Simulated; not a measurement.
# A decomposition energy, worked out: W2Br3F2

Computed with an electronic-structure code, DFT PBE, scalar-relativistic, plane waves, PAW. All cells share a 420 eV cutoff and Γ-centred k meshes spaced about 0.3 Å⁻¹ or finer (0.25 for metals, 2π included). No spin polarisation.

Formation energies are uncorrected and refer to the elements' standard structures at the same level (F₂ as a molecule). The references include crystalline Br.

These are static total energies at zero pressure. No dispersion correction is applied, so the spacing and binding between layers, chains or molecules are poorly described (W2Br3F2 Pmmn, WBr2 Cmce, WF6 Pnma). These runs have no spin–orbit coupling, which can matter for W. A magnetic state wasn't ruled out in cells without spin, among them W2Br3F2 Pmmn. The reference form of Br is held partly by dispersion forces, which this level lacks.

A trial structure of W2Br3F2 (reached from: a cell proposed by chemical analogy; relaxed: space group Pmmn (No. 59), a = 4.024 Å, b = 13.715 Å, c = 8.321 Å) has a formation energy of -0.858 eV/atom. At its composition the lowest mixture among the elements and 9 reference phases computed alike (known compounds that weren't computed, and may change it: W3Br8) consists of these:

```json
{"phase": "W (solid)", "source": "element", "ΔE_f (eV/atom)": "0.000"}
{"phase": "WBr2 (Cmce)", "source": "Materials Project", "ΔE_f (eV/atom)": "-0.489"}
{"phase": "WF6 (Pnma)", "source": "Materials Project", "ΔE_f (eV/atom)": "-2.724"}
```

**Question.** Write the balanced decomposition and find its energy per atom, per formula unit and per mole of formula units.

**Answer.** Balancing W, Br and F gives 6 W2Br3F2 → W + 9 WBr2 + 2 WF6. The left side holds 42 atoms, and the products take 1/42 (W), 27/42 (WBr2) and 14/42 (WF6) of them. The mixture therefore lies at 1/42 × (0.000) + 27/42 × (-0.489) + 14/42 × (-2.724) = -1.222 eV/atom. The reaction energy is -1.222 − (-0.858) = -0.364 eV/atom. Times 7 atoms that is -2.548 eV per W2Br3F2, and times 96.485 it is -246 kJ per mole of W2Br3F2. Decomposition is downhill, so the trial structure is unstable against this mixture.
